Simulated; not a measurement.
# A Si vacancy next to In started on a Si site in zincblende SiC, 63 atoms, charge +1

All numbers below come from an electronic-structure code, DFT, PBEsol, PAW, plane waves.

The input as it was run:

```yaml
crystal:
  lattice:
    - [8.713706, 0.000000, 0.000000]
    - [0.000000, 8.713706, 0.000000]
    - [0.000000, 0.000000, 8.713706]
  atoms:
    - { symbol: Si, position: [0.995505, 0.001983, 0.998941] }
    - { symbol: Si, position: [0.999677, 0.996221, 0.496684] }
    - { symbol: Si, position: [0.002264, 0.500319, 0.001881] }
    - { symbol: Si, position: [0.997326, 0.502820, 0.501182] }
    - { symbol: Si, position: [0.503626, 0.997235, 0.003287] }
    - { symbol: Si, position: [0.500807, 0.997197, 0.501783] }
    - { symbol: Si, position: [0.496493, 0.501027, 0.993601] }
    - { symbol: Si, position: [0.248723, 0.250849, 0.001844] }
    - { symbol: Si, position: [0.250122, 0.751500, 0.000553] }
    - { symbol: Si, position: [0.251446, 0.752076, 0.498791] }
    - { symbol: Si, position: [0.751149, 0.245646, 0.001938] }
    - { symbol: Si, position: [0.747942, 0.246020, 0.498008] }
    - { symbol: Si, position: [0.747955, 0.750107, 0.994975] }
    - { symbol: Si, position: [0.748862, 0.747067, 0.502780] }
    - { symbol: Si, position: [0.249113, 0.999282, 0.250578] }
    - { symbol: Si, position: [0.253363, 0.001785, 0.748916] }
    - { symbol: Si, position: [0.255433, 0.501212, 0.247470] }
    - { symbol: Si, position: [0.247988, 0.500316, 0.751641] }
    - { symbol: Si, position: [0.748127, 0.998979, 0.250601] }
    - { symbol: Si, position: [0.749225, 0.001318, 0.747644] }
    - { symbol: Si, position: [0.750235, 0.503588, 0.249059] }
    - { symbol: Si, position: [0.748070, 0.498110, 0.750063] }
    - { symbol: Si, position: [0.001781, 0.246957, 0.249063] }
    - { symbol: Si, position: [0.003018, 0.249965, 0.749374] }
    - { symbol: Si, position: [0.001403, 0.750877, 0.247517] }
    - { symbol: Si, position: [0.996823, 0.750649, 0.753784] }
    - { symbol: Si, position: [0.497838, 0.249998, 0.249525] }
    - { symbol: Si, position: [0.499991, 0.248689, 0.750306] }
    - { symbol: Si, position: [0.500684, 0.746913, 0.247228] }
    - { symbol: Si, position: [0.502327, 0.751362, 0.752460] }
    - { symbol: C, position: [0.128820, 0.122818, 0.122536] }
    - { symbol: C, position: [0.124075, 0.130899, 0.631134] }
    - { symbol: C, position: [0.126124, 0.622744, 0.123765] }
    - { symbol: C, position: [0.125894, 0.630219, 0.618983] }
    - { symbol: C, position: [0.623650, 0.126431, 0.127193] }
    - { symbol: C, position: [0.618617, 0.126119, 0.621194] }
    - { symbol: C, position: [0.623094, 0.626033, 0.123447] }
    - { symbol: C, position: [0.623356, 0.627361, 0.625634] }
    - { symbol: C, position: [0.371907, 0.374873, 0.125181] }
    - { symbol: C, position: [0.373747, 0.376190, 0.623684] }
    - { symbol: C, position: [0.374695, 0.874033, 0.122183] }
    - { symbol: C, position: [0.375571, 0.873983, 0.629355] }
    - { symbol: C, position: [0.867555, 0.374966, 0.124363] }
    - { symbol: C, position: [0.876164, 0.378394, 0.624242] }
    - { symbol: C, position: [0.879535, 0.871932, 0.128207] }
    - { symbol: C, position: [0.874866, 0.878808, 0.630190] }
    - { symbol: C, position: [0.374814, 0.119800, 0.373078] }
    - { symbol: C, position: [0.373796, 0.123953, 0.870750] }
    - { symbol: C, position: [0.375332, 0.624827, 0.374149] }
    - { symbol: C, position: [0.373043, 0.625677, 0.875801] }
    - { symbol: C, position: [0.877382, 0.125372, 0.380692] }
    - { symbol: C, position: [0.871668, 0.129175, 0.873682] }
    - { symbol: C, position: [0.874092, 0.625117, 0.377247] }
    - { symbol: C, position: [0.879465, 0.627584, 0.873343] }
    - { symbol: C, position: [0.127828, 0.375150, 0.378847] }
    - { symbol: C, position: [0.124172, 0.375743, 0.876745] }
    - { symbol: C, position: [0.124998, 0.878041, 0.371427] }
    - { symbol: C, position: [0.125485, 0.873903, 0.871679] }
    - { symbol: C, position: [0.625759, 0.380126, 0.374555] }
    - { symbol: C, position: [0.622826, 0.374260, 0.875613] }
    - { symbol: C, position: [0.626635, 0.873156, 0.375486] }
    - { symbol: C, position: [0.624662, 0.873662, 0.872452] }
    - { symbol: In, position: [0.245377, 0.249264, 0.500365] }
  symmetry: { detect: false }
kpoints:
  mp_grid: { grid: [1, 1, 1], shift: [0.25, 0.25, 0.25] }
hamiltonian:
  xc: pbesol
total_charge: 1
scf:
  occupations: { method: fermi_dirac, width: 0.01 }
relax:
  f_tol: 0.03
  max_steps: 80
  escape_saddle: false
  adjacent_minimum: "off"
output:
  forces: true
  eigenvalues: true
  populations: true
  charged_corrections: { epsilon: 9.7 }
  write_density: true
  write_potential: true
  elf: true
  volumetric_format: npy
```

Launch command:

```sh
dft run in.yaml --threads 4 --pin off --max-ram 58900MiB --runs-dir r --events-out ev --progress --plain --backend cuda --devices 0, --max-vram 37GiB
```

Output (machine lines and repeated set-up lines are left out; […] marks rows cut from tables):

```
Pseudopotentials: kind: paw
Functional definition: PBEsol
  exchange = pbesol_x
  correlation = pbesol_c
Crystal: 63 atoms, lattice volume = 661.620 Å³
Basis set: ecut = 420 eV, 13037 PW (Γ), exchange–correlation on 120×120×120 points (8 copies of the dense FFT grid, shifted against one another)
Bands: 193, of which v1, the nominal top of the filled ones, is band 130 counted from 1 (129 counted from 0)
Symmetry: 1 space group operations
k-points: 1
Non-local potential: Si, projectors of the file, l = 0: 2, l = 1: 2, l = 2: 2
Non-local potential: C, projectors of the file, l = 0: 2, l = 1: 2, l = 2: 1
Non-local potential: In, projectors of the file, l = 0: 2, l = 1: 2, l = 2: 2, l = 3: 2
PAW form: soft (Blöchl's): semilocal exchange-correlation on the pseudo side does not see the compensation charge
PAW frozen core: Si, regenerated for the run's functional, and the local potential with it (the file was generated under x = pbe(κ = 0.804, μ = 0.2195149727645171), c = pbe(β = 0.06672455060314922))
PAW frozen core: C, regenerated for the run's functional, and the local potential with it (the file was generated under x = pbe(κ = 0.804, μ = 0.2195149727645171), c = pbe(β = 0.06672455060314922))
[…]
Initial density: superposition of atomic densities (neutral atoms scaled as one to the charged cell's electrons: chi_scale 0, normalization atom), corrected by the library's trained network
Initial wavefunctions: pseudopotential atomic-orbital guess
Functional: x = pbesol(κ = 0.804, μ = 0.12345679012345678), c = pbesol(β = 0.046)
SCF iter   1: F=—  HF=-32074.797833 eV  |F-HF|=—  |Δ(HF+E_count)|=         —  Δρ=1.98e-2  dr2=8.58e0  ethr=1.77e-3  ⟨swp⟩=6.0  Hψ=873  notcnv=0  defer=36
[…]
SCF iter   2: F=—  HF=-32073.520346 eV  |F-HF|=—  |Δ(HF+E_count)|=    1.28e0  Δρ=7.92e-3  dr2=8.07e-1  ethr=1.77e-3  ⟨swp⟩=3.0  Hψ=246  notcnv=0  defer=56
[…]
SCF 1 converged in 10 iterations: F = -32073.393308 eV  dr2 = 1.10e-6
[…]
relax step   1: F+E_penalty+E_count = -32073.39330779 eV  Δ(F+E_penalty+E_count) = +0.000e0 eV  max|allowed force component| = 5.809e0 eV/Å  Δτ_max = 0.0000 Å  (10 SCF iters, dr2 threshold 2.25e-5 eV, accepted)
Initial density: handed on by an earlier stage of this run
Initial wavefunctions: those handed on with the density
[…]
[…]
relax step   2: F+E_penalty+E_count = -32077.24662549 eV  Δ(F+E_penalty+E_count) = -3.853e0 eV  max|allowed force component| = 2.149e0 eV/Å  Δτ_max = 0.1811 Å  (8 SCF iters, dr2 threshold 1.00e-4 eV, accepted)
[…]
relax step   3: F+E_penalty+E_count = -32078.06241454 eV  Δ(F+E_penalty+E_count) = -8.158e-1 eV  max|allowed force component| = 2.862e-1 eV/Å  Δτ_max = 0.1061 Å  (7 SCF iters, dr2 threshold 1.00e-4 eV, accepted)
preconditioner: auto → Resta (q_TF=auto, 2.335 Å⁻¹)  ε∞=4.8  [insulator: Δε(μ)=0.150 eV  Ē_g=11.969 eV  σ=0.010 eV  W_gap=1.00  n_scr=146 (ndim 8)  ℏωp=23.3 eV  f_vac=0.000  D(μ)=0.22/eV (n_scr^D=0)  ε∞_Penn≈4.8]
relax step   4: F+E_penalty+E_count = -32078.09613284 eV  Δ(F+E_penalty+E_count) = -3.372e-2 eV  max|allowed force component| = 1.290e-1 eV/Å  Δτ_max = 0.0450 Å  (6 SCF iters, dr2 threshold 5.12e-6 eV, accepted)
preconditioner: auto → Resta (q_TF=auto, 2.335 Å⁻¹)  ε∞=4.8  [insulator: Δε(μ)=0.132 eV  Ē_g=11.964 eV  σ=0.010 eV  W_gap=1.00  n_scr=146 (ndim 8)  ℏωp=23.3 eV  f_vac=0.000  D(μ)=0.54/eV (n_scr^D=0)  ε∞_Penn≈4.8]
relax step   5: F+E_penalty+E_count = -32078.10066376 eV  Δ(F+E_penalty+E_count) = -4.531e-3 eV  max|allowed force component| = 8.343e-2 eV/Å  Δτ_max = 0.0284 Å  (6 SCF iters, dr2 threshold 1.04e-6 eV, accepted)
preconditioner: auto → Resta (q_TF=auto, 2.335 Å⁻¹)  ε∞=4.8  [insulator: Δε(μ)=0.134 eV  Ē_g=11.966 eV  σ=0.010 eV  W_gap=1.00  n_scr=146 (ndim 8)  ℏωp=23.3 eV  f_vac=0.000  D(μ)=0.50/eV (n_scr^D=0)  ε∞_Penn≈4.8]
relax step   6: F+E_penalty+E_count = -32078.10190423 eV  Δ(F+E_penalty+E_count) = -1.240e-3 eV  max|allowed force component| = 5.995e-2 eV/Å  Δτ_max = 0.0148 Å  (6 SCF iters, dr2 threshold 1.41e-6 eV, accepted)
preconditioner: auto → Resta (q_TF=auto, 2.335 Å⁻¹)  ε∞=4.8  [insulator: Δε(μ)=0.135 eV  Ē_g=11.965 eV  σ=0.010 eV  W_gap=1.00  n_scr=146 (ndim 8)  ℏωp=23.3 eV  f_vac=0.000  D(μ)=0.48/eV (n_scr^D=0)  ε∞_Penn≈4.8]
[…]
SCF 7 converged in 6 iterations: F = -32078.103238 eV  dr2 = 6.12e-9
  greatest PAW one-centre occupation: 0.982 electrons in one spin orbital (limit 2), on the In atom at site 62 (counted from 0), in its partial waves of l = 2
relax step   7: F+E_penalty+E_count = -32078.10323772 eV  Δ(F+E_penalty+E_count) = -1.333e-3 eV  max|allowed force component| = 6.891e-3 eV/Å  Δτ_max = 0.0083 Å  (6 SCF iters, dr2 threshold 1.50e-6 eV, accepted)
[…]
preconditioner: auto → Resta (q_TF=auto, 2.335 Å⁻¹)  ε∞=4.8  [insulator: Δε(μ)=0.136 eV  Ē_g=11.965 eV  σ=0.010 eV  W_gap=1.00  n_scr=146 (ndim 8)  ℏωp=23.3 eV  f_vac=0.000  D(μ)=0.44/eV (n_scr^D=0)  ε∞_Penn≈4.8]
[…]
SCF iter   5: F=-32078.103238 eV  HF=-32078.103238 eV  |F-HF|=2.18e-11  |Δ(HF+E_count)|=  2.18e-11  Δρ=7.32e-8  dr2=2.52e-11  ethr=1.00e-12  ⟨swp⟩=1.0  Hψ=136  notcnv=0
SCF iter   6: F=-32078.103238 eV  HF=-32078.103238 eV  |F-HF|=7.28e-12  |Δ(HF+E_count)|=    0.00e0  Δρ=4.13e-8  dr2=8.03e-12  ethr=1.00e-12  ⟨swp⟩=4.0  Hψ=685  notcnv=0
SCF 8 converged in 6 iterations: F = -32078.103238 eV  dr2 = 8.03e-12
relax step   8: F+E_penalty+E_count = -32078.10323772 eV  Δ(F+E_penalty+E_count) = -3.092e-9 eV  max|allowed force component| = 6.895e-3 eV/Å  Δτ_max = 0.0000 Å  (6 SCF iters, accepted)
SCF converged after 6 iterations
Free energy (F): -32078.103238 eV
Harris-Foulkes:  -32078.103238 eV  (|F-HF|=7.28e-12)
Internal energy: -32078.102893 eV  (E = F + TS)
E sigma→0 (E₀):  -32078.103065 eV
Entropy (-TS):   -0.000345 eV (-0.005 meV/atom)
Fermi energy:    9.407209 eV
--- Per-component energies (eV) ---
  E_band       = 811.378974
  E_kinetic    = 4465.125389
  E_local      = -4809.073831  (includes V_loc(G=0)·N_el)
  E_nonlocal   = 1988.252221
  E_hartree    = 1620.466456
  E_xc         = -3436.667815
  E_vxc        = -3478.704283  (∫ρ·V_xc dr)
  E_paw        = -22104.709268  (= ΣΔE_a)
  E_vpaw       = -595.153751  (= ΣTr[D̂ρ^β])
  E_aug_tail   = 0.000396  (compensation charges beyond the density's cutoff)
  E_ewald      = -9803.354379
  E_core_change = 1.857938  (= ΣΔE_core)
  E_smearing   = -0.000345  (= −TS)
  E_closure    = 0.000000  (closes the sum)
  E_deformation_potential = 17.951832  (in the stress; not in F)
  Σ components = -32078.103238   (vs F -32078.103238, Δ=0.00e0)
--- Forces (eV/Å), atoms counted from 1 ---
  atom   1  Si     0.00115979     0.00067018    -0.00126366
  atom   2  Si    -0.00018009     0.00013215    -0.00189355
  atom   3  Si     0.00152176    -0.00057986    -0.00037506
  atom   4  Si    -0.00230205    -0.00022629    -0.00159351
  atom   5  Si     0.00198610     0.00175996    -0.00092060
  atom   6  Si    -0.00010351    -0.00030737     0.00107759
  atom   7  Si     0.00127154     0.00079779    -0.00024640
  atom   8  Si    -0.00084254    -0.00085428    -0.00058494
  atom   9  Si     0.00157914    -0.00248385    -0.00092199
  atom  10  Si    -0.00052972     0.00108689    -0.00287664
  atom  11  Si    -0.00172533     0.00125617    -0.00043585
  atom  12  Si    -0.00114483    -0.00069323    -0.00143853
  atom  13  Si     0.00056861     0.00079197    -0.00082646
  atom  14  Si    -0.00065214    -0.00063403    -0.00026644
  atom  15  Si    -0.00191367     0.00042160     0.00079918
  atom  16  Si    -0.00024120    -0.00136507     0.00085520
  atom  17  Si    -0.00009031    -0.00177228     0.00157778
  atom  18  Si     0.00045257    -0.00335682     0.00532371
  atom  19  Si     0.00037393     0.00225357     0.00052694
  atom  20  Si     0.00022520     0.00118117     0.00091936
  atom  21  Si     0.00096176     0.00076859     0.00036433
  atom  22  Si    -0.00172788     0.00101364     0.00236420
  atom  23  Si     0.00048310    -0.00113756     0.00086416
  atom  24  Si    -0.00102159    -0.00020297     0.00257145
  atom  25  Si     0.00152760    -0.00055710     0.00091227
  atom  26  Si    -0.00002936     0.00121199     0.00058141
  atom  27  Si    -0.00134936     0.00227683     0.00163010
  atom  28  Si    -0.00121069     0.00065508     0.00374540
  atom  29  Si     0.00096145     0.00130225     0.00058322
  atom  30  Si     0.00107420    -0.00105541     0.00197027
  atom  31  C      0.00033888     0.00028965    -0.00000521
  atom  32  C      0.00224126     0.00159048    -0.00332703
  atom  33  C     -0.00167986     0.00164961    -0.00074361
  atom  34  C      0.00048414     0.00001914     0.00120699
  atom  35  C      0.00120792    -0.00266537    -0.00058478
  atom  36  C     -0.00006486    -0.00060219     0.00013111
  atom  37  C     -0.00073456    -0.00086360    -0.00027624
  atom  38  C     -0.00140148    -0.00099284     0.00087110
  atom  39  C     -0.00009437    -0.00014614     0.00129644
  atom  40  C      0.00456867     0.00513082    -0.00689541
  atom  41  C     -0.00059375    -0.00125316     0.00001184
  atom  42  C     -0.00013342     0.00085892    -0.00054176
  atom  43  C     -0.00011680     0.00014241    -0.00057957
  atom  44  C      0.00155452     0.00028196    -0.00118268
  atom  45  C     -0.00035893    -0.00059354     0.00040351
  atom  46  C      0.00013926    -0.00082450    -0.00006973
  atom  47  C      0.00089054    -0.00147579    -0.00281493
  atom  48  C      0.00159056     0.00044055    -0.00013212
  atom  49  C     -0.00165197     0.00002876     0.00065025
  atom  50  C     -0.00072126    -0.00006522     0.00004211
  atom  51  C      0.00016379    -0.00071228    -0.00046486
  atom  52  C      0.00098923    -0.00111594    -0.00089359
  atom  53  C      0.00053365    -0.00102478     0.00015317
  atom  54  C     -0.00105889    -0.00024002    -0.00079634
  atom  55  C     -0.00010563    -0.00021262    -0.00238109
  atom  56  C      0.00074507     0.00193607    -0.00028969
  atom  57  C      0.00004596     0.00035735    -0.00024421
  atom  58  C     -0.00075719     0.00107891    -0.00026625
  atom  59  C     -0.00084488    -0.00171095     0.00076603
  atom  60  C     -0.00081485    -0.00047132     0.00018561
  atom  61  C     -0.00087363    -0.00059704    -0.00060731
  atom  62  C     -0.00066871     0.00016452     0.00049516
  atom  63  In    -0.00190116    -0.00075564     0.00386009
  max |Σ_I F_I| component: 2.89e-7 eV/Å
--- Charged-cell corrections in eV (Makov–Payne, q = +1.000 e, ε = 9.700) ---
  F (periodic)     = -32078.103238  (uncorrected; the corrections below are reported, never added to it)
  E_corr1          = +0.241686  (monopole, q²α_M/2εL)
  F Makov-Payne    = -32077.861551  (F + E_corr1; no measured alignment; for a localised charge, not one spread in a band: unchecked)
--- Band table (eV) ---
  k-point 0: bands = ["-5.8090", "-5.1045", "-5.0605", "-4.8696", "-4.4653", "-4.4063", "-4.2572", "-4.1218", "-4.1018", "-3.9958", "-3.7949", "-3.7597", "-3.4994", "-3.4720", "-3.4102", "-3.2826", "-2.9050", "-2.8779", "-2.8441", "-2.7687", "-2.6895", "-2.4965", "-2.3042", "-2.2727", "-2.1177", "-1.8631", "-1.7902", "-1.5336", "-1.5246", "-1.4993", "-1.3938", "-1.3447", "-1.2768", "-1.1256", "-0. …
--- Relaxed structure (8 steps of the walk, 8 accepted, 0 SCFs on fresh bases) ---
  F+E_penalty+E_count = -32078.10323772 eV   max|allowed force component| = 6.895e-3 eV/Å
  atoms:
    - { symbol: Si, position: [0.9997249108415006, 0.0001832467071599383, 1.000562958873779] }
    - { symbol: Si, position: [0.9946470533180525, 0.9950915740180762, 0.5016987312611613] }
    - { symbol: Si, position: [-0.00031087126580225905, 0.5007147683966322, -0.0015069876850423941] }
    - { symbol: Si, position: [0.9967265714965674, 0.5030447651338414, 0.49820764399510503] }
    - { symbol: Si, position: [0.5002540124850148, 1.0001304733552954, -0.001514123200690816] }
    - { symbol: Si, position: [0.5025902438764136, 0.9971734950426989, 0.4981934818118414] }
    - { symbol: Si, position: [0.5000139694461517, 0.5004663282024109, 1.000659224231892] }
    - { symbol: Si, position: [0.24977019399303974, 0.25022476229790463, -0.000733798996708925] }
    - { symbol: Si, position: [0.24912836681404643, 0.7513308094573968, 0.0014521845595127977] }
    - { symbol: Si, position: [0.24914245889690903, 0.7507453637378517, 0.5032661128806998] }
    - { symbol: Si, position: [0.750873488240507, 0.24957968925214297, 0.0014450839343846595] }
    - { symbol: Si, position: [0.7503087021384558, 0.24958961865829363, 0.5032608990442802] }
    - { symbol: Si, position: [0.750016168478275, 0.750464672450699, 0.9987358604134565] }
    - { symbol: Si, position: [0.7447949899537655, 0.745247600210488, 0.49556501580089907] }
    - { symbol: Si, position: [0.25050722544379184, 0.9984388546923978, 0.24798798892039053] }
    - { symbol: Si, position: [0.24853335255478134, -0.002139131026222345, 0.7513097443703939] }
    - { symbol: Si, position: [0.24715086511066983, 0.49998951167071504, 0.2464591545766076] }
    - { symbol: Si, position: [0.25236580225980815, 0.5095025538735358, 0.752970115706405] }
    - { symbol: Si, position: [0.7496622713771414, 0.9989665197244885, 0.249637514915175] }
    - { symbol: Si, position: [0.7486943666292676, -0.0016192327331131357, 0.7498695099826059] }
    - { symbol: Si, position: [0.7507914360101927, 0.5033811270558505, 0.2478913793056674] }
    - { symbol: Si, position: [0.7502822688154575, 0.495142900706539, 0.7525916055947418] }
    - { symbol: Si, position: [-0.0020116341341065032, 0.25095333771453926, 0.24798746014481723] }
    - { symbol: Si, position: [-0.0025943874544480786, 0.24898445941300273, 0.7513032073878358] }
    - { symbol: Si, position: [-0.0014792756605677172, 0.7501185925867382, 0.2496397997826309] }
    - { symbol: Si, position: [0.9979334664499819, 0.7491453774904167, 0.7498745757941347] }
    - { symbol: Si, position: [0.49954310953959696, 0.24757391488364744, 0.24644830346828] }
    - { symbol: Si, position: [0.5090384051293201, 0.25281950009959003, 0.7529785774994594] }
    - { symbol: Si, position: [0.5029280130531834, 0.7512387747185437, 0.2478930366874063] }
    - { symbol: Si, position: [0.49468857693827245, 0.7507239986226982, 0.7525861350906151] }
    - { symbol: C, position: [0.125157824572676, 0.12560797979195115, 0.12487299714729455] }
    - { symbol: C, position: [0.10813460165410041, 0.1085910691258733, 0.6380472664461424] }
    - { symbol: C, position: [0.1229844035774908, 0.6283865111102604, 0.12259238168387633] }
    - { symbol: C, position: [0.12381864134419075, 0.626107652659688, 0.6252585941720865] }
    - { symbol: C, position: [0.6279366288829639, 0.12342735456264574, 0.12257850310053177] }
    - { symbol: C, position: [0.6256522622425121, 0.12427807069157341, 0.6252604658445109] }
    - { symbol: C, position: [0.6255577571348999, 0.6260096257204629, 0.12380069538531975] }
    - { symbol: C, position: [0.6316650944432354, 0.6321108639897016, 0.6400275113463333] }
    - { symbol: C, position: [0.37466128438020396, 0.3751049408177283, 0.12463479858107275] }
    - { symbol: C, position: [0.39118241682890564, 0.3916402129282251, 0.6483008037090052] }
    - { symbol: C, position: [0.37339802353811935, 0.875601726991532, 0.1219790922954359] }
    - { symbol: C, position: [0.3747978946069997, 0.8758798635361754, 0.6253757316871277] }
    - { symbol: C, position: [0.8751468050022182, 0.37384359780046, 0.12198002233534885] }
    - { symbol: C, position: [0.8754266401296223, 0.3752494413401599, 0.6253785604609489] }
    - { symbol: C, position: [0.8745906933811031, 0.8750421088424593, 0.12454085145734896] }
    - { symbol: C, position: [0.8682582958869893, 0.8687105764296996, 0.6257120845944875] }
    - { symbol: C, position: [0.3887797509347889, 0.10956008841598175, 0.3614819326625654] }
    - { symbol: C, position: [0.37435730049054994, 0.12642131511400706, 0.8735026536073581] }
    - { symbol: C, position: [0.36018072381931904, 0.6407024598083424, 0.3592089383310408] }
    - { symbol: C, position: [0.37423131400718074, 0.6294309285236754, 0.8806583471718133] }
    - { symbol: C, position: [0.87505674871958, 0.1238198144738679, 0.3739354452795672] }
    - { symbol: C, position: [0.8727603174393612, 0.12353709186678731, 0.876774074122348] }
    - { symbol: C, position: [0.8724360269925214, 0.626920876425317, 0.3746924207559287] }
    - { symbol: C, position: [0.8747209320695136, 0.6252707198207818, 0.8751082271900436] }
    - { symbol: C, position: [0.10909969290511574, 0.38924265642417083, 0.36147999662443847] }
    - { symbol: C, position: [0.12596835421847866, 0.37480980287243953, 0.8735002414204195] }
    - { symbol: C, position: [0.12337326288924237, 0.8755036120550003, 0.37393679161260973] }
    - { symbol: C, position: [0.12308221740310654, 0.8732146215871829, 0.8767750966245638] }
    - { symbol: C, position: [0.6402682321436435, 0.3606131406101388, 0.3591909524497197] }
    - { symbol: C, position: [0.6289801409836775, 0.3746865888026567, 0.8806556249597025] }
    - { symbol: C, position: [0.6264675839823917, 0.8728908264465387, 0.374693404822095] }
    - { symbol: C, position: [0.6248200874795476, 0.8751569269523649, 0.8750945008213319] }
    - { symbol: In, position: [0.2556539251405126, 0.2560987070478931, 0.5009295951458476] }
--- Löwdin populations: 63 sites ---
  site symbol       q [e]
     0     Si      2.9476
     1     Si      2.9410
[…]
    61      C      4.9381
    62     In     12.2836
  spilling = 0.009365 (of n_electrons = 260.000000)
```

Total energies depend on the potentials used, so only differences within one code and one set of settings carry meaning.

Time: 7.6 s of wall time on one NVIDIA H100 with 4 processor threads, on a host shared with other runs; peak host memory 1.3 GiB.
